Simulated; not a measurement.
Ga2O3:
```xyz
10
Lattice="6.0676 1.5079 0.0000 -6.0676 1.5079 0.0000 -1.3665 0.0000 5.5865" Properties=species:S:1:pos:R:3 pbc="T T T"
Ga     4.0037     1.5079     3.9382
Ga    -5.3702     1.5079     1.6483
Ga     0.8154     1.5079     4.5490
Ga    -2.1819     1.5079     1.0375
O      2.6857     1.5079     5.2390
O     -4.0522     1.5079     0.3475
O      3.5232     1.5079     2.1824
O     -4.8897     1.5079     3.4041
O     -1.0762     1.5079     4.2222
O     -0.2904     1.5079     1.3642
```

Cartesian axes are those of the cell as given.

Give the high-frequency dielectric tensor and the Born effective charge tensors of the independent atoms from DFPT, LDA in a plane-wave PAW code.


ε∞:
```
4.01  0.00  0.00
0.00  4.11  0.00
0.00  0.00  4.11
```
Z* of atom 1 (Ga), rows: field, columns: displacement, in e:
```
 2.74   0.00  -0.26
 0.00   2.87   0.00
-0.15   0.00   3.04
```
Z* of atom 3 (Ga), rows: field, columns: displacement, in e:
```
3.22  0.00  0.32
0.00  3.43  0.00
0.17  0.00  3.11
```
Z* of atom 5 (O), rows: field, columns: displacement, in e:
```
-2.22   0.00   0.20
 0.00  -1.96   0.00
 0.23   0.00  -2.29
```
Z* of atom 7 (O), rows: field, columns: displacement, in e:
```
-1.46   0.00  -0.06
 0.00  -2.09   0.00
-0.03   0.00  -2.48
```
Z* of atom 9 (O), rows: field, columns: displacement, in e:
```
-2.27   0.00  -0.21
 0.00  -2.25   0.00
-0.23   0.00  -1.39
```


Space group C2/m. The cell was relaxed with LDA under the symmetry of its start; of distortions, only those at the zone centre were tested. Scalar-relativistic: spin–orbit coupling is off unless named, which matters more the heavier the elements.

Potentials: the later of the program's two PAW sets.
